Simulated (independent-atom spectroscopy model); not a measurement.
Simulated ion backscattering from a thin film (Rutherford cross sections with L'Ecuyer screening, mean atomic weights, no energy loss or resonances); ideal resolution, and atoms about as light as the ion give no peak. Conditions: 2 MeV ⁴He ions, scattering angle 170°.

Problem. Which composition gives this spectrum?

| energy (keV) | relative intensity |
| --- | --- |
| 1504 | 7.3 |
| 1592 | 83.4 |
| 1819 | 100.0 |

In this model the signal per atom, relative to the largest, is 0.146 for the peak at 1504, 0.209 for the peak at 1592, 1.00 for the peak at 1819.

A. Er₂Ga₁₀Fe₃
B. Er₂Ga₄Fe
C. Er₂Ga₈Fe
D. ErGa₆Fe₆

Solution. C. Assignments: 1504 Fe, 1592 Ga, 1819 Er. Intensity over signal per atom gives Fe 7.3/0.146 ≈ 50, Ga 83.4/0.209 ≈ 400, Er 100.0/1.00 ≈ 100, in the ratio 1 : 8 : 2.
